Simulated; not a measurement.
Relaxed InI (space group Cmcm):

```yaml
crystal:
  lattice:
    - [2.43565, -6.52063, 0.00000]
    - [2.43565, 6.52063, 0.00000]
    - [0.00000, 0.00000, 4.93259]
  atoms:
    - { symbol: In, position: [0.39417, 0.60583, 0.75000] }
    - { symbol: In, position: [0.60583, 0.39417, 0.25000] }
    - { symbol: I, position: [0.14370, 0.85630, 0.75000] }
    - { symbol: I, position: [0.85630, 0.14370, 0.25000] }
```

Computed with PBE (plane waves to 420 eV, PAW, scalar-relativistic). k mesh 6×6×6 (Γ-centred), Fermi-Dirac smearing 0.05 eV. InI was relaxed with its symmetry unable to fall. Spin-orbit coupling is left out, though I is heavy.

One atom of the cell was then moved (with its periodic images), all else fixed, and the forces (eV/Å) came out as:

```
atom      Fx      Fy     Fz
----  ------  ------  -----
In1    0.027   0.112  0.000
In2    0.230  -0.005  0.000
I3    -0.389  -0.312  0.000
I4     0.132   0.204  0.000
```

### Question
Which atom was moved, and by which vector (Å)?

### Answer
I3, by (0.37, 0.37, 0.00), 0.52 Å in all.

(A displaced cell: forces are minus the slopes of the energy, force constants its curvatures, and phonons follow from these.)
